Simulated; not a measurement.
MnPS₃:
```
MnPS3
1.0
    2.97278     5.15309     0.00000
   -2.97278     5.15309     0.00000
   -1.95909     0.00000     6.57396
Mn P S
2 2 6
Direct
  0.66726   0.66726   0.00000
  0.33274   0.33274   0.00000
  0.05537   0.94463   0.16695
  0.94463   0.05537   0.83305
  0.08025   0.58779   0.24257
  0.91975   0.41221   0.75743
  0.58779   0.08025   0.75743
  0.41221   0.91975   0.24257
  0.25233   0.74767   0.75789
  0.74767   0.25233   0.24211
```
The run is spin-polarised; directions of the spins, atom by atom: ↓ ↑ 0 0 0 0 0 0 0 0.

Relaxed with PBEsol. Special points in fractions of this cell's reciprocal vectors: Γ (0.000, 0.000, 0.000); Y (0.500, 0.500, 0.000); M (0.500, 0.500, 0.500); A (0.000, 0.000, 0.500); L2 (0.000, 0.500, 0.500); V2 (0.000, 0.500, 0.000).

List the band energies nearest the valence-band maximum at these points for plane-wave PAW PBEsol.

In eV from the valence-band maximum; about four levels below and three above (degenerate sets whole), none deeper than 8.9 eV; points with the same levels are listed once.

```tsv
k	below	above
Γ ↑	-1.48 -1.43 -0.15 -0.08	1.48 1.51 1.56
Y ↑	-1.81 -1.56 -0.24 -0.02	1.06 1.35 1.51
M ↑	-1.80 -1.49 -0.26 -0.24	1.18 1.28 1.58
A ↑	-1.51 -1.50 -1.47 -0.14 -0.06	1.48 1.51 1.56
L2 ↑	-1.86 -1.53 -0.20 -0.14	1.10 1.29 1.56
V2 ↑	-1.80 -1.54 -0.34 -0.10	1.15 1.33 1.54
```

Space group C2/m. The first step of the workflow began from a Materials Project structure, measured or hypothetical; the Crystallography Open Database copy checked does not list it. Whether it is the stable phase at ambient conditions was not checked. Symmetry was held in the PBEsol relaxation, as lowered by the spin order; whether a distortion lowers the energy is not shown. The final state is antiferromagnetic, the lowest of 5 collinear orders compared, not a proven ground state. No Hubbard U is applied. A crystal of weakly bound layers computed without a dispersion correction: the cell and the soft elastic constants depend strongly on that. Point labels and valley counts follow the cell and symmetry of the run, lower than the named group.

Potentials: the later of the program's two PAW sets.
